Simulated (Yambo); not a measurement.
**Optical response of SiO$_{2}$**

```xyz
12
Lattice="4.4549 -2.4379 0.0000 4.4549 2.4379 0.0000 -3.3590 0.0000 8.0476" Properties=species:S:1:pos:R:3 pbc="T T T"
O      1.5984    -0.6090     2.4848
O      3.9525     0.6090     5.5627
O      5.6320    -0.6090     1.5389
O     -0.0811     0.6090     6.5086
O      1.9357     2.2183     6.0357
O      3.6152    -2.2183     2.0119
O      0.5480     1.2190     4.0238
O      2.2275    -1.2190     0.0000
Si     0.6204     0.6730     2.5203
Si     4.9305    -0.6730     5.5273
Si     6.6100     0.6730     1.5035
Si    -1.0591    -0.6730     6.5440
```

Yambo, RPA with local fields on LDA bands shifted by a G0W0 scissor of 3.17 eV; 4×4×2 mesh, 134 bands, 3 Ry local-field block, 0.2 eV broadening; field along x.

```csv
E (eV),Im ε,Re ε,"Im ε, independent particles"
0.0,0.00,1.99,0.00
0.5,0.00,1.99,0.00
1.0,0.00,1.99,0.00
1.5,0.00,2.00,0.00
2.0,0.00,2.01,0.00
2.5,0.00,2.02,0.00
3.0,0.00,2.03,0.01
3.5,0.01,2.04,0.01
4.0,0.01,2.06,0.01
4.5,0.01,2.08,0.01
5.0,0.01,2.10,0.01
5.5,0.01,2.13,0.01
6.0,0.01,2.16,0.02
6.5,0.02,2.19,0.02
7.0,0.02,2.24,0.02
7.5,0.02,2.29,0.03
8.0,0.03,2.35,0.03
8.5,0.04,2.43,0.04
9.0,0.05,2.53,0.05
9.5,0.07,2.67,0.08
10.0,0.15,2.85,0.16
10.5,0.31,3.01,0.32
11.0,0.38,3.36,0.41
11.5,1.23,3.52,1.31
12.0,1.43,3.13,1.52
12.5,1.80,3.24,2.01
13.0,2.61,2.88,2.96
13.5,2.56,1.81,2.88
14.0,1.94,1.54,2.25
14.5,1.86,1.67,2.35
15.0,1.92,1.34,2.22
15.5,1.63,1.15,1.82
16.0,1.38,1.34,1.52
16.5,1.36,1.42,1.47
17.0,1.41,1.66,1.65
17.5,1.81,1.63,2.17
18.0,1.89,1.38,2.28
18.5,2.15,1.10,2.56
19.0,1.78,0.62,1.96
19.5,1.72,0.57,1.90
20.0,1.68,0.42,1.92
```

Peak heights and small wiggles depend on the k mesh. Convergence of the RPA response with its 4×4×2 mesh was not tested. The scissor comes from a G0W0 run whose convergence isn't established. No excitonic effects at this level.

Geometry of the Materials Project entry, not relaxed at this level.

This is not the ordinary phase of the substance.
